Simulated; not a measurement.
Monolayer Nb2H2NO2 (M2XT2 MXene (fcc sites)-type, P-3m1 in the vacuum cell, 7 atoms) under equal strain ε along x and y, atoms relaxed, DFT-r²SCAN+D4 with PAW potentials. Strained cells keep size and symmetry, so buckling is not allowed; words on stability below refer to the unstrained layer.

```json
[
 {"ε (%)": "-4", "tension xx (N/m)": "-14.80"},
 {"ε (%)": "-2", "tension xx (N/m)": "-6.71"},
 {"ε (%)": "0", "tension xx (N/m)": "0.00"},
 {"ε (%)": "2", "tension xx (N/m)": "5.31"},
 {"ε (%)": "4", "tension xx (N/m)": "?"}
]
```

Task: Fit the shown tensions and predict the withheld one.

Result: A parabola gives σ = 0.00 + 300.4ε + (-1738)ε² N/m, whose slope estimates C11 + C12. At ε = 0.04 that is 9.24 N/m. The run itself gave 8.31 N/m.

The layer was typed in or built on a layer type; whether it exists free-standing was not checked. The cell was relaxed with r²SCAN+D4 under the symmetry of its start; its stability against distortions is not shown here. The workflow began spin-polarised and lost its moments.

Potentials: the later of the program's two PAW sets.
